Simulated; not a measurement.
GdCu5:
```
CELL_PARAMETERS angstrom
      5.02221     0.00000     0.00000
     -2.51111     4.34936     0.00000
      0.00000     0.00000     4.03262
ATOMIC_POSITIONS crystal
  Cu 0.50000 0.00000 0.50000
  Cu 0.50000 0.50000 0.50000
  Cu 0.00000 0.50000 0.50000
  Cu 0.33333 0.66667 0.00000
  Cu 0.66667 0.33333 0.00000
  Gd 0.00000 0.00000 0.00000
```
Starting moments (μB, in the order of the atoms Cu Cu Cu Cu Cu Gd): 0.0 0.0 0.0 0.0 0.0 7.4.

Relaxed with r²SCAN. Special points in fractions of this cell's reciprocal vectors: Γ (0.000, 0.000, 0.000); M (0.500, 0.000, 0.000); K (0.333, 0.333, 0.000); A (0.000, 0.000, 0.500); L (0.500, 0.000, 0.500); H (0.333, 0.333, 0.500).

Question: List the band energies nearest the Fermi level at these points for r²SCAN in a plane-wave PAW code.

Answer: In eV from the Fermi level; about four levels below and three above (degenerate sets whole), none deeper than 8.9 eV; points with the same levels are listed once.

| k | below | above |
|---|---|---|
| Γ ↑ | -1.79 -0.45 -0.22 -0.22 | 0.46 0.58 1.43 1.43 |
| M ↑ | -2.48 -1.83 -1.19 -0.14 | 0.74 1.35 1.81 |
| K ↑ | -2.41 -2.41 -2.03 -1.83 | 0.50 1.54 1.54 |
| A ↑ | -1.08 -1.08 -0.26 -0.26 -0.26 | 4.29 4.49 4.92 4.92 |
| L ↑ | -1.86 -1.85 -1.76 -1.43 | 0.38 1.08 1.11 |
| H ↑ | -1.30 -1.30 -0.56 -0.12 | 2.83 2.83 2.92 2.92 |
| Γ ↓ | -1.79 -1.79 -1.75 -0.72 | 0.10 0.10 0.30 |
| M ↓ | -2.48 -2.46 -1.79 -0.71 | 0.03 1.22 1.53 |
| K ↓ | -2.38 -2.38 -1.94 -1.79 | 1.20 1.52 1.52 |
| A ↓ | -1.75 -0.62 -0.62 -0.30 | 0.36 0.36 1.51 |
| L ↓ | -1.87 -1.80 -1.70 -1.31 | 0.86 0.93 1.20 |
| H ↓ | -2.06 -2.06 -1.21 -1.21 -0.32 | 0.31 1.58 1.59 1.59 |

Space group P6/mmm. The workflow started from an entry of the Crystallography Open Database (COD). Whether it is the stable phase at ambient conditions was not checked. Symmetry was held in the r²SCAN relaxation; whether a distortion lowers the energy is not shown. The final state is ferromagnetic, the only order run, not a proven ground state. The 4f shell is in the valence, and the state reached may lie above the lowest one. Other orbital occupations within this spin state were not tried. No Hubbard U is applied. Spin–orbit coupling is left out wherever it is not named.

Potentials: the later of the program's two PAW sets.
